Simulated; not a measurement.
### Question
SiRu (CsCl type, Pm-3m) is relaxed with plane-wave PAW PBE. What lattice parameters of the conventional cell result?

### Answer
a = 2.936 Å.

### Question
Is it a metal or does it have a gap at this level?

### Answer
No gap at this level.

The first step of the workflow began from a Materials Project structure, measured or hypothetical; the Crystallography Open Database copy checked does not list it. Its standing as an ambient phase is unchecked. The PBE relaxation kept the symmetry of its start; whether a distortion lowers the energy is not shown. No spin polarisation was allowed. Spin–orbit coupling is left out wherever it is not named.

Potentials: the later of the program's two PAW sets.
